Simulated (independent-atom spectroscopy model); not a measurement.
## Angle-resolved photoemission from 1.7 nm B₄C on MgO

Model calculation of the angle-resolved photoelectron peak ratio of a uniform film on a substrate, with effective attenuation lengths from TPP-2M inelastic mean free paths (nominal band gaps) corrected for elastic scattering by the single-scattering albedo, Dirac-Hartree-Slater cross sections, magic-angle geometry in the dipole approximation. Angles are from the surface normal. Film B₄C (2.46 g/cm³) on MgO (3.58 g/cm³), photon energy 9251.7 eV, peaks B 1s (film) and Mg 1s (substrate).

Attenuation lengths: 15.3 nm for the film peak in the film, 13.7 nm for the substrate peak in the film and 12.8 nm in the substrate.

The ratio is R = R∞·[1 − exp(−d/(L_f cos θ))]/exp(−d/(L_s cos θ)), with L_f and L_s the first two lengths and R∞ = 0.05436 the ratio of the bulk signals, which holds the third.

```
emission angle (°)  film/substrate ratio
                 0               0.00647
                10               0.00658
                20               0.00691
                30               0.00755
                40               0.00863
                45               0.00942
                50                0.0105
                55                0.0119
```
